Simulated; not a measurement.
# BaO₂: computed property card

BaO2:
```cif
data_Ba2O4
_chemical_formula_sum 'Ba2 O4'
_space_group_name_H-M_alt 'I4/mmm'
_space_group_IT_number 139
_space_group_name_Hall '-I 4 2'
_cell_length_a 3.80367
_cell_length_b 3.80367
_cell_length_c 6.86129
_cell_angle_alpha 90.000
_cell_angle_beta 90.000
_cell_angle_gamma 90.000
loop_
_atom_site_label
_atom_site_type_symbol
_atom_site_symmetry_multiplicity
_atom_site_Wyckoff_symbol
_atom_site_fract_x
_atom_site_fract_y
_atom_site_fract_z
_atom_site_occupancy
Ba1 Ba 2 a 0.00000 0.00000 0.00000 1
O1 O 4 e 0.00000 0.00000 0.39369 1
```
(The calculation used a cell of 3 atoms; values per cell refer to that cell.)

Space group I4/mmm (No. 139), MoSi2 or CaC2 type; conventional cell a = b = 3.8037 Å, c = 6.8613 Å, α = β = γ = 90.00°.

Method: HSE06 in a plane-wave PAW code. Structure relaxed to zero pressure with the same functional. Other levels are named where they apply.

Cell and energy:

| Property | Value |
|---|---|
| Volume per atom | 16.54 Å³ |
| Density | 5.66 g/cm³ |

Electronic structure:

| Quantity | Result |
|---|---|
| Band gap | 3.72 eV (direct) |
| Valence-band maximum | at M |
| Conduction-band minimum | at M |
| Gap with spin–orbit coupling | 3.71 eV (at the special points and the edges found without it) |

Mechanics:

| Property | Value |
|---|---|
| Bulk modulus (Birch–Murnaghan fit) | 71.7 GPa |
| Pressure derivative B′ | 5.5 |

Charges:

| Quantity | Result |
|---|---|
| Bader charges | Ba +1.63, O -0.81 e |

The workflow started from a Materials Project entry (that database holds measured and hypothetical structures alike); the Crystallography Open Database files this formula in space group No. 139, but the cells were not matched. Whether it is the stable phase at ambient conditions was not checked. Symmetry was held in the HSE06 relaxation; whether a distortion lowers the energy is not shown. The hybrid was solved on a coarse mesh, the path and, where they were found, the r²SCAN edge points; its band edges are the extreme levels among these. Scalar-relativistic: spin–orbit coupling is off unless named, which matters more the heavier the elements.

Potentials: the later of the program's two PAW sets.
